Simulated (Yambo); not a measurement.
Yambo run on CuI (wurtzite, space group P6_3mc, No. 186). The wavefunctions are PBE (pw.x of Quantum ESPRESSO, ONCV potentials, scalar-relativistic) ones on a 3×3×2 mesh (26 occupied bands); a = b = 4.2437 Å, c = 6.9884 Å, α = β = 90.00°, γ = 120.00°.

Yambo input:

```
rim_cut
gw0
dyson
el_el_corr
HF_and_locXC
ppa
em1d
RandQpts= 1000000
RandGvec= 1 Ry
EXXRLvcs= 92 Ry
VXCRLvcs= 368 Ry
Chimod= "HARTREE"
% BndsRnXp
 9 | 206 |
%
NGsBlkXp= 8 Ry
% LongDrXp
 1.0 | 1.0 | 1.0 |
%
PPAPntXp= 27.2114 eV
% GbndRnge
 1 | 134 |
%
GTermKind= "none"
DysSolver= "n"
ExtendOut
% QPkrange
 1 | 1 | 26 | 27 |
%
```

k points by index: 1 = Γ.

Table of the .qp output:

```
#    K-point    Band    Eo [eV]    E [eV]    E-Eo [eV]    Vxc [eV]    Vnlxc [eV]    Sc|Eo [eV]    Sc|E [eV]    dSc/dw|Eo [eV]    Re(Z)    Im(Z)
#
    1    26    0.000000    -0.243165    -0.243165    -24.48255    -29.78582    4.980562    5.060099    -8.894529    0.753651    -0.001645
    1    27    1.192957    1.582293    0.389336    -10.02640    -5.734918    -3.812358    -3.902148    -6.273575    0.812643    -0.001360
```
(The two width columns are left out.) Convergence of these settings isn't established.

Spin-orbit coupling is not included.

Geometry of the Materials Project entry, not relaxed at this level.

This is not the ordinary phase of the substance.
